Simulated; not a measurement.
An input:

Input:
```yaml
crystal:
  lattice:
    - [3.0929678394, 0.0, 0.0]
    - [-1.5464839197, 2.678588722, 0.0]
    - [0.0, 0.0, 36.0]
  periodic: [true, true, false]
  atoms:
    - { symbol: O, position: [0.0, 0.0, 0.430226305] }
    - { symbol: Ti, position: [0.3333333333, 0.6666666667, 0.4544306862] }
    - { symbol: N, position: [0.6666666667, 0.3333333333, 0.4892065977] }
    - { symbol: Ti, position: [0.0, 0.0, 0.5212819807] }
    - { symbol: Se, position: [0.3333333333, 0.6666666667, 0.569773695] }
kpoints:
  mp_grid: { grid: [24, 24, 1] }
hamiltonian:
  xc: r2scan
  dispersion: d4
  pseudopotentials: { kind: paw }
scf:
  occupations: { method: gaussian, width: 0.05 }
relax:
  f_tol: 0.002
  max_steps: 80
  cell: { stress_2d_tol: 0.01 }
output:
  eigenvalues: true
```

How many symmetry operations and irreducible k-points will the run report?

6 operations, 61 of 576 k-points.

With a cutoff of 500 eV, how many plane waves at Γ?

7631.

It took roughly 10 core-minutes on shared server cores.

Space group P3m1 (Janus MXene-type). The layer was typed in or built on a layer type; whether it exists free-standing was not checked. The r²SCAN+D4 relaxation kept the symmetry of its start; its stability against distortions is not shown here. No spin polarisation was allowed.

Potentials: the later of the program's two PAW sets.

The program is a plane-wave DFT code.
